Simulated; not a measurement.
CsCl-type CmRh

Method: LDA, scalar-relativistic; collinear spin; PAW, 420 eV, Γ-centred 10×10×10 mesh, 0.05 eV Gaussian smearing. The datasets are the program's generated set soft_2.

Space group Pm-3m (No. 221). a = 3.455 Å, b = 3.455 Å, c = 3.455 Å, α = 90.00°, β = 90.00°, γ = 90.00°
```tsv
atom	site	symmetry	x	y	z
Cm	1a	m-3m	0.0000	0.0000	0.0000
Rh	1b	m-3m	0.5000	0.5000	0.5000
```

This is a trial structure made by placing the elements on a prototype's sites, so it needn't be the stable form.

Magnetic state: ferromagnetic, site spin moments Cm 6.61; Rh -0.06 μB.

The pressure at this geometry is -8.2 GPa.

Task: Which orbitals carry the states at the Fermi level, and how many states are there?

Result: Within 0.1 eV of it: Rh 4d 44 %, Cm 6d 28 %, Cm 5f 15 % (shares among the projected shells; no valence p shell of Rh is among them; no valence p shell of Cm is among them). The density of states at the Fermi level is about 1.1 states/eV per cell, averaged over 0.3 eV.

Density of states (tetrahedra, averaged over 0.4 eV; states/eV per cell of 2 atoms; energy in eV from the Fermi level; projections on Löwdin-orthogonalised atomic orbitals, summed over sites):

```
    E  total  Cm 5f up  Cm 5f down  Rh 4d up  Rh 4d down  Cm 6d up
-6.45    0.0       0.0         0.0       0.0         0.0       0.0
-6.05    0.0       0.0         0.0       0.0         0.0       0.0
-5.65    0.1       0.0         0.0       0.0         0.0       0.0
-5.25    0.1       0.0         0.0       0.0         0.0       0.0
-4.85    0.2       0.0         0.0       0.0         0.0       0.0
-4.45    0.3       0.0         0.0       0.0         0.0       0.0
-4.05    1.1       0.0         0.0       0.3         0.0       0.3
-3.65    3.5       0.5         0.0       1.3         0.5       0.5
-3.25    3.4       0.3         0.1       0.6         1.5       0.3
-2.85    6.1       2.4         0.0       1.7         0.9       0.5
-2.45    9.8       5.8         0.0       1.2         1.8       0.3
-2.05    9.6       5.7         0.1       0.9         2.2       0.2
-1.65    5.4       1.3         0.2       1.1         2.2       0.2
-1.25    3.6       0.9         0.1       1.5         0.6       0.2
-0.85    2.5       0.4         0.1       1.1         0.3       0.2
-0.45    1.1       0.1         0.1       0.2         0.2       0.2
-0.05    1.1       0.0         0.1       0.3         0.2       0.2
 0.35    1.2       0.0         0.3       0.2         0.1       0.2
 0.75    2.5       0.0         1.3       0.2         0.1       0.3
 1.15    7.8       0.0         6.0       0.2         0.2       0.5
 1.55    8.4       0.0         6.9       0.2         0.4       0.6
 1.95    3.1       0.0         1.4       0.2         0.2       0.6
 2.35    2.0       0.0         0.3       0.2         0.1       0.7
 2.75    1.9       0.0         0.1       0.1         0.2       0.6
 3.15    1.9       0.0         0.1       0.1         0.1       0.6
 3.55    1.1       0.0         0.0       0.0         0.0       0.4
 3.95    1.6       0.0         0.1       0.0         0.1       0.5
```

Without a U the 5f levels of Cm lie too near the Fermi level, so their share of the states there, and what hangs on it, is overstated. No spin–orbit coupling, a notable omission for heavy elements. The run wasn't fully tested for a lower electronic state. Site moments are of spin, integrated over atomic spheres. Only parallel moments were tried, so the real magnetic order may be another.

Timing: the run behind this (2 atoms in its input, 2 SCF iterations) needed 6.5 s on 4 threads (processor not recorded). The program was a development build.
